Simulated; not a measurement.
## Relaxation of FeB2

Computed with an electronic-structure code, DFT r2SCAN, scalar-relativistic, plane waves, PAW. Settings: 500 eV cutoff, 18×18×14 k-mesh, Gaussian smearing of 0.10 eV, collinear spin.

What was changed: relaxed at 1 GPa.

With moments and this functional the run may sit in a state above the lowest one.

Command:

```bash
dft run input.yaml --threads 1 --pin off --max-ram 2560MiB --backend cpu --events-out ev --progress --plain --runs-dir out
```

Input:

```yaml
crystal:
  lattice:
    - [2.9705770273, 0.0, 0.0]
    - [-1.4852885137, 2.5725951695, 0.0]
    - [0.0, 0.0, 3.1545392691]
  atoms:
    - { symbol: Fe, position: [0.0, 0.0, 0.0], spin: 3.34 }
    - { symbol: B, position: [0.3333333333, 0.6666666667, 0.5] }
    - { symbol: B, position: [0.6666666667, 0.3333333333, 0.5] }
basis:
  ecutwfc: 500
kpoints:
  mp_grid: { grid: [18, 18, 14] }
hamiltonian:
  xc: r2scan
scf:
  occupations: { method: gaussian, width: 0.1 }
output:
  forces: true
  stress: true
  eigenvalues: true
  populations: true
magnetization:
  spin_polarized: true
relax:
  adjacent_minimum: "off"
  f_tol: 0.008
  max_steps: 50
  cell: { stress_tol: 0.08, p_target: 1.0 }
```

F is the free energy. Steps run on the plane waves of an earlier cell, but the last one, and at times one on the way, on a freshly chosen basis, so a repeated geometry can differ a little in energy. The relaxation lowers the enthalpy F + PV at the target pressure, so F itself can rise.

Steps:

```
step F − F(1) (eV) largest force component (eV/Å) V (Å³/atom) P (GPa)
   1         0.0000                           0.000        8.036     2.19
   2        -0.0008                           0.000        8.056     1.49
   3        -0.0011                           0.000        8.073     1.02
   4        -0.0012                           0.000        8.073     1.03
```

Relaxed structure:

```xyz
3
Lattice="2.9769 0.0000 0.0000 -1.4884 2.5780 0.0000 0.0000 0.0000 3.1559" Properties=species:S:1:pos:R:3 pbc="T T T"
Fe    0.0000    0.0000    0.0000
B     0.0000    1.7187    1.5779
B     1.4884    0.8593    1.5779
```

The structure is hexagonal, space group P6/mmm (No. 191). The conventional cell has a = 2.977 Å, b = 2.977 Å, c = 3.156 Å, α = 90.00°, β = 90.00°, γ = 120.00°. Fe (site symmetry 6/mmm) is surrounded by 12 B at 2.33 Å. B (site symmetry -6m2) has 3 B at 1.72 Å as nearest neighbours.

The run converged. The run took 2.2 min on 1 thread of Arm Neoverse V2 (shared host), peak memory 0.58 GiB.